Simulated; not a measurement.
Input file for the program:

Input:
```yaml
crystal:
  lattice:
    - [1.53636, -4.6716, 0.0]
    - [1.53636, 4.6716, 0.0]
    - [0.0, 0.0, 3.85594]
  atoms:
    - { symbol: Al, position: [0.639, 0.361, 0.25] }
    - { symbol: Ir, position: [0.918, 0.082, 0.25] }
    - { symbol: Al, position: [0.361, 0.639, 0.75] }
    - { symbol: Ir, position: [0.082, 0.918, 0.75] }
kpoints:
  mp_grid: { grid: [11, 11, 9] }
basis: { xc_grid: 2 }
hamiltonian:
  xc: pbesol
  pseudopotentials: { paw: { folder: ./paw }, kind: paw }
scf:
  occupations: { method: gaussian, width: 0.1 }
relax:
  f_tol: 0.02
  max_steps: 150
  cell: {}
output: { eigenvalues: true }
```

Output (shortened):

```
Pseudopotential: Al, paw, valence charge 3
Pseudopotential: Ir, paw, valence charge 17
Functional definition: PBEsol
Crystal: 4 atoms, lattice volume = 55.350 Å³
Basis set: ecut = 420 eV, 1079 PW (Γ), exchange–correlation on 72×72×54 points (8 copies of the dense FFT grid, shifted against one another)
Bands: 24, of which v1, the nominal top of the filled ones, is band 20 counted from 1 (19 counted from 0)
Symmetry: 8 space group operations
Space group: Cmcm (ITA 63), of the structure as read, at distance tolerance 3.8e-5 Å
k-points: 180 of 1089
SCF 1 converged in 7 iterations: F = -24651.044862 eV  dr2 = 1.80e-8
relax step   1: F+E_penalty+E_count = -24651.04486212 eV  Δ(F+E_penalty+E_count) = +0.000e0 eV  max|allowed force component| = 3.348e0 eV/Å  Δτ_max = 0.0000 Å  P = +23.049 GPa  Ω = 55.350 Å³  (7 SCF iters, dr2 threshold 1.00e-7 eV, accepted)
Crystal: 4 atoms, lattice volume = 58.157 Å³
Basis set: ecut = 420 eV, 1131 PW (Γ), exchange–correlation on 72×72×54 points (8 copies of the dense FFT grid, shifted against one another)
SCF 2 converged in 6 iterations: F = -24651.907290 eV  dr2 = 5.00e-8
relax step   2: F+E_penalty+E_count = -24651.90729045 eV  Δ(F+E_penalty+E_count) = -8.624e-1 eV  max|allowed force component| = 5.089e-1 eV/Å  Δτ_max = 0.0760 Å  P = +1.655 GPa  Ω = 58.157 Å³  energy of the carried Pulay correction = -8.369e-4 eV  (6 SCF …
Crystal: 4 atoms, lattice volume = 57.158 Å³
Basis set: ecut = 420 eV, 1103 PW (Γ), exchange–correlation on 72×72×54 points (8 copies of the dense FFT grid, shifted against one another)
SCF 3 converged in 6 iterations: F = -24652.087778 eV  dr2 = 2.24e-9
relax step   3: F+E_penalty+E_count = -24652.08777837 eV  Δ(F+E_penalty+E_count) = -1.805e-1 eV  max|allowed force component| = 1.735e-2 eV/Å  Δτ_max = 0.0282 Å  P = +2.331 GPa  Ω = 57.158 Å³  energy of the carried Pulay correction = -5.440e-4 eV  (6 SCF …
Crystal: 4 atoms, lattice volume = 57.347 Å³
Basis set: ecut = 420 eV, 1113 PW (Γ), exchange–correlation on 72×72×54 points (8 copies of the dense FFT grid, shifted against one another)
SCF 4 converged in 6 iterations: F = -24652.099277 eV  dr2 = 6.14e-10
relax step   4: F+E_penalty+E_count = -24652.09927702 eV  Δ(F+E_penalty+E_count) = -1.150e-2 eV  max|allowed force component| = 3.544e-2 eV/Å  Δτ_max = 0.0064 Å  P = +1.137 GPa  Ω = 57.347 Å³  energy of the carried Pulay correction = -5.996e-4 eV  (6 SCF …
Crystal: 4 atoms, lattice volume = 57.891 Å³
SCF 5 converged in 6 iterations: F = -24652.099762 eV  dr2 = 1.29e-10
relax step   5: F+E_penalty+E_count = -24652.09976181 eV  Δ(F+E_penalty+E_count) = -4.848e-4 eV  max|allowed force component| = 1.025e-2 eV/Å  Δτ_max = 0.0071 Å  P = -0.829 GPa  Ω = 57.891 Å³  energy of the carried Pulay correction = -7.596e-4 eV  (6 SCF …
Crystal: 4 atoms, lattice volume = 57.656 Å³
SCF 6 converged in 6 iterations: F = -24652.100466 eV  dr2 = 3.46e-11
relax step   6: F+E_penalty+E_count = -24652.10046606 eV  Δ(F+E_penalty+E_count) = -7.043e-4 eV  max|allowed force component| = 5.993e-3 eV/Å  Δτ_max = 0.0025 Å  P = +0.005 GPa  Ω = 57.656 Å³  energy of the carried Pulay correction = -6.907e-4 eV  (6 SCF …
Crystal: 4 atoms, lattice volume = 57.657 Å³
SCF 7 converged in 6 iterations: F = -24652.100479 eV  dr2 = 4.40e-12
relax step   7: F+E_penalty+E_count = -24652.10047920 eV  Δ(F+E_penalty+E_count) = -1.314e-5 eV  max|allowed force component| = 5.654e-4 eV/Å  Δτ_max = 0.0002 Å  P = +0.003 GPa  Ω = 57.657 Å³  energy of the carried Pulay correction = -6.909e-4 eV  (6 SCF …
Crystal: 4 atoms, lattice volume = 57.657 Å³
Basis set: ecut = 420 eV, 1113 PW (Γ), exchange–correlation on 72×72×60 points (8 copies of the dense FFT grid, shifted against one another)
SCF 8 converged in 6 iterations: F = -24652.102182 eV  dr2 = 3.74e-13
relax step   8: F+E_penalty+E_count = -24652.10218245 eV  Δ(F+E_penalty+E_count) = -1.703e-3 eV  max|allowed force component| = 4.031e-4 eV/Å  Δτ_max = 0.0000 Å  P = +0.032 GPa  Ω = 57.657 Å³  stress off target by 9.69e-2 GPa  SCF on the basis re-selected at …
Crystal: 4 atoms, lattice volume = 57.662 Å³
SCF 9 converged in 6 iterations: F = -24652.102188 eV  dr2 = 7.02e-12
relax step   9: F+E_penalty+E_count = -24652.10218801 eV  Δ(F+E_penalty+E_count) = -5.558e-6 eV  max|allowed force component| = 1.047e-3 eV/Å  Δτ_max = 0.0004 Å  P = +0.004 GPa  Ω = 57.662 Å³  energy of the carried Pulay correction = -1.711e-6 eV  (6 SCF …
Crystal: 4 atoms, lattice volume = 57.662 Å³
SCF 10 converged in 8 iterations: F = -24652.102188 eV  dr2 = 7.03e-15
relax step  10: F+E_penalty+E_count = -24652.10218798 eV  Δ(F+E_penalty+E_count) = +2.831e-8 eV  max|allowed force component| = 1.045e-3 eV/Å  Δτ_max = 0.0000 Å  P = +0.004 GPa  Ω = 57.662 Å³  stress off target by 6.50e-3 GPa  SCF on the basis re-selected at …
SCF converged after 8 iterations
Stability not checked: this state was not tested for a lower state beside it, because too few of the mixer's solves of this state at the end of the SCF gave a …
Free energy (F): -24652.102188 eV
Harris-Foulkes:  -24652.102188 eV  (|F-HF|=1.09e-11)
Internal energy: -24652.090962 eV  (E = F + TS)
E sigma→0 (E₀):  -24652.096575 eV
Entropy (-TS):   -0.011226 eV (-2.807 meV/atom)
Fermi energy:    16.301063 eV
--- Per-component energies (eV) ---
  E_band       = -376.162764
  E_kinetic    = 1137.669993
  E_local      = -3726.659907  (includes V_loc(G=0)·N_el)
  E_nonlocal   = 407.214111
  E_hartree    = 1478.452830
  E_xc         = -536.416138
  E_vxc        = -576.059672  (∫ρ·V_xc dr)
  E_paw        = -19175.000161  (= ΣΔE_a)
  E_vpaw       = -575.233663  (= ΣTr[D̂ρ^β])
  E_aug_tail   = 0.000717  (compensation charges beyond the density's cutoff)
  E_ewald      = -4237.921382
  E_core_change = 0.568974  (= ΣΔE_core)
  E_smearing   = -0.011226  (= −TS)
  E_closure    = 0.000000  (closes the sum)
  Σ components = -24652.102188   (vs F -24652.102188, Δ=0.00e0)
--- Forces (eV/Å), atoms counted from 1 ---
  atom   1  Al     0.00000000     0.00104535     0.00000000
  atom   2  Ir     0.00000000     0.00011719     0.00000000
  atom   3  Al     0.00000000    -0.00104535     0.00000000
  atom   4  Ir     0.00000000    -0.00011719     0.00000000
  max |Σ_I F_I| component: 1.22e-19 eV/Å
--- Stress (GPa, compression-positive) ---
        0.002370       0.000000       0.000000
        0.000000       0.004431       0.000000
        0.000000       0.000000       0.006495
  P = ⅓ Tr σ = 0.0044 GPa (0.044 kbar)
--- Band table (eV; the first three rows and the last of 180) ---
  k-point 0: bands = ["-75.1810", "-75.1584", "-32.2184", "-32.0964", "-31.9729", "-31.9458", "-31.8636", "-31.8250", "5.5919", "9.3165", "11.5761", "11.8689", "11.8790", "12.9134", "14.7412", "14.8000", "15.3065", "15.4645", "15.6444", "16.0115", "16.3803", …
  k-point 1: bands = ["-75.1803", "-75.1590", "-32.2171", "-32.1045", "-31.9680", "-31.9444", "-31.8624", "-31.8262", "5.7209", "9.3651", "11.5951", "11.7026", "11.9364", "12.8563", "14.3682", "14.7259", "15.1847", "15.4735", "15.7486", "16.1069", "16.2089", …
  k-point 2: bands = ["-75.1783", "-75.1610", "-32.2129", "-32.1241", "-31.9572", "-31.9410", "-31.8591", "-31.8295", "6.1015", "9.4359", "11.2438", "11.6263", "12.1042", "12.7043", "13.8201", "14.5925", "14.9486", "15.5299", "15.7163", "15.9664", "16.2682", …
  k-point 179: bands = ["-75.1716", "-75.1677", "-32.1940", "-32.1751", "-31.9355", "-31.9340", "-31.8478", "-31.8409", "8.7651", "9.1745", "9.8199", "10.1884", "12.3963", "12.4862", "13.0450", "13.5025", "14.6700", "14.7554", "15.9907", "16.1014", "16.1317", …
--- Relaxed structure (8 steps of the walk, 8 accepted, 2 SCFs on fresh bases) ---
  F+E_penalty+E_count = -24652.10218798 eV   max|allowed force component| = 1.045e-3 eV/Å   (the final SCF, on the basis selected at the relaxed cell)
  cell:  # Å, volume = 57.6624 Å³
    - [1.4324442895431373, -4.773354633135435, 0.0]
    - [1.4324442895431373, 4.773354633135435, 0.0]
    - [0.0, 0.0, 4.216591793880546]
  atoms:
    - { symbol: Al, position: [0.6470916874187018, 0.3529083125812982, 0.25] }
    - { symbol: Ir, position: [0.9103836992956174, 0.08961630070438287, 0.25] }
    - { symbol: Al, position: [0.3529083125812982, 0.6470916874187018, 0.7499999999999999] }
    - { symbol: Ir, position: [0.08961630070438287, 0.9103836992956174, 0.7499999999999999] }
```

Cost: roughly 4 core-minutes on shared cores.

The start of the workflow was typed in or built on a structure type; neither database checked (COD, Materials Project) lists it. Whether it is the stable phase at ambient conditions was not checked. The PBEsol relaxation kept the symmetry of its start; whether a distortion lowers the energy is not shown. The run is not spin-polarised. Scalar-relativistic: spin–orbit coupling is off unless named, which matters more the heavier the elements.

Potentials: the earlier of the program's two PAW sets. The files were generated under PBE; for other functionals the program regenerates the frozen cores, and for LDA and PBEsol the local potential too.

The program is a plane-wave DFT code.
